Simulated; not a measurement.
Li3VS4:
```yaml
crystal:
  lattice:
    - [5.74456, 0.00000, 0.00000]
    - [0.00000, 5.74456, 0.00000]
    - [0.00000, 0.00000, 5.74456]
  atoms:
    - { symbol: Li, position: [0.00000, 0.00000, 0.50000] }
    - { symbol: Li, position: [0.50000, 0.00000, 0.00000] }
    - { symbol: Li, position: [0.00000, 0.50000, 0.00000] }
    - { symbol: V, position: [0.00000, 0.00000, 0.00000] }
    - { symbol: S, position: [0.21393, 0.21393, 0.21393] }
    - { symbol: S, position: [0.21393, 0.78607, 0.78607] }
    - { symbol: S, position: [0.78607, 0.78607, 0.21393] }
    - { symbol: S, position: [0.78607, 0.21393, 0.78607] }
```

This is the LDA-relaxed structure.

### Question
All from DFT-LDA with PAW potentials, unless another level is named. Give the static dielectric constant ε0 (ions relaxed, cell fixed).

### Answer
4.31.

### Question
And the electronic dielectric constant ε∞ (DFPT)?

### Answer
3.47.

### Question
Predict the largest static χ(2) component.

### Answer
5.2 pm/V.

### Question
What about the Born charges (a third of the trace)?

### Answer
Li +0.71, V +1.65, S -0.95 e.

Space group P-43m. The first step of the workflow began from a Materials Project structure, measured or hypothetical; the Crystallography Open Database copy checked does not list it. Whether it is the stable phase at ambient conditions was not checked. The LDA relaxation kept the symmetry of its start; phonons on a q-mesh show no instability. The run is not spin-polarised.

Potentials: the later of the program's two PAW sets.
